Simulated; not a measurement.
A: SiO2 (alpha-cristobalite type, space group P4_12_12), a = 5.031 Å, b = 5.031 Å, c = 7.014 Å, α = 90.00°, β = 90.00°, γ = 90.00°
B: NbP (NbAs type, space group I4_1md), a = 3.3205 Å, b = 3.3205 Å, c = 11.2875 Å, α = 90.00°, β = 90.00°, γ = 90.00°
C: LiZnPS₄ (space group I-4), a = 5.729 Å, b = 5.729 Å, c = 8.877 Å, α = 90.00°, β = 90.00°, γ = 90.00°
D: CoPdO2 (delafossite type, space group R-3m), a = b = 2.8149 Å, c = 17.6323 Å, α = β = 90.00°, γ = 120.00°

Scan: energy against volume (even scaling of the relaxed cell, atoms relaxed at each volume, symmetry kept). All come from one method, each on a k mesh of its own. All were relaxed with their symmetry unable to fall. At this level the bands of NbP touch or barely overlap. CoPdO2 is run without spin polarisation and with no Hubbard U. NbP is run without spin polarisation.

Task: Order them by bulk modulus at fixed cell shape (fitted) (lowest first) at the level PBEsol (plane waves to 420 eV, PAW, scalar-relativistic).

Result: A (14.2 GPa), C (32.0 GPa), B (205 GPa), D (238 GPa)

(A scan under strain: stresses follow from slopes of the energy per volume, elastic moduli from its curvatures.)
